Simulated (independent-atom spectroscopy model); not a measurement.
## X-ray reflectivity of WS₂ / MgF₂ / InP

Calculated: specular X-ray reflectivity by Parratt recursion with Névot-Croce roughness and Henke factors; no beam divergence or background; θ is the grazing angle of incidence, not 2θ. Photon energy 8047.8 eV; layers from the top.

```csv
layer,density (g/cm³),thickness (nm),roughness of its top (nm)
WS₂,7.18,6.27,0.77
MgF₂,2.7,1.62,0.54
InP,4.81,substrate,0.31
```

(θ (°), log₁₀ R): (0.100, -0.02), (0.150, -0.03), (0.200, -0.05), (0.250, -0.07), (0.300, -0.24), (0.350, -0.68), (0.400, -0.92), (0.450, -1.12), (0.500, -1.31), (0.550, -1.52), (0.600, -1.75), (0.650, -2.04), (0.700, -2.39), (0.750, -2.87), (0.800, -3.63), (0.850, -4.43), (0.900, -3.58), (0.950, -3.23), (1.000, -3.09), (1.050, -3.05), (1.100, -3.08), (1.150, -3.16), (1.200, -3.31), (1.250, -3.51), (1.300, -3.78), (1.350, -4.13), (1.400, -4.58), (1.450, -4.90), (1.500, -4.74), (1.550, -4.52), (1.600, -4.40), (1.650, -4.36), (1.700, -4.38), (1.750, -4.46), (1.800, -4.59), (1.850, -4.77), (1.900, -5.00), (1.950, -5.27), (2.000, -5.55), (2.050, -5.76), (2.100, -5.82), (2.150, -5.79), (2.200, -5.77), (2.250, -5.80), (2.300, -5.88), (2.350, -6.01), (2.400, -6.19), (2.450, -6.43), (2.500, -6.70), (2.550, -6.96), (2.600, -7.08), (2.650, -7.06), (2.700, -6.99), (2.750, -6.95), (2.800, -6.95), (2.850, -6.98), (2.900, -7.02), (2.950, -7.06), (3.000, -7.09), (3.050, -7.11)

The reflectivity stays below one half from 0.35° on. Away from its ends the grid shows 4 minima deeper than 0.02 in log₁₀ R, and log₁₀ R is -7.1 at 3.05°.
